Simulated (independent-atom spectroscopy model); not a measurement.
k-ratios are calculated against notional pure-element standards by Monte Carlo with 8000 tracks; absorption is included, secondary fluorescence is not, and H to Be give no line.

Question: At 15 keV and take-off angle 52.5° a compound of density 5.537 g/cm³ gives the k-ratios Cs Lα 0.129, Pb Mα 0.349, Br Lα 0.365. It holds only these elements. What is its simplest formula?

Answer: The composition follows by iterating the matrix correction: CsPb₂Br₅, with mass fractions Cs 14.0 %, Pb 43.8 %, Br 42.2 %. The matrix corrections, mass fraction over k-ratio, are Cs 1.09, Pb 1.25, Br 1.16; the escaping fractions of the generated X-rays are Cs 0.87, Pb 0.73, Br 0.64.

Run: 0.53 s of CPU time on 1 thread of Intel(R) Xeon(R) Processor @ 2.60GHz (shared host), peak memory 0.87 GiB. The time includes the standards where they had not yet been cached.
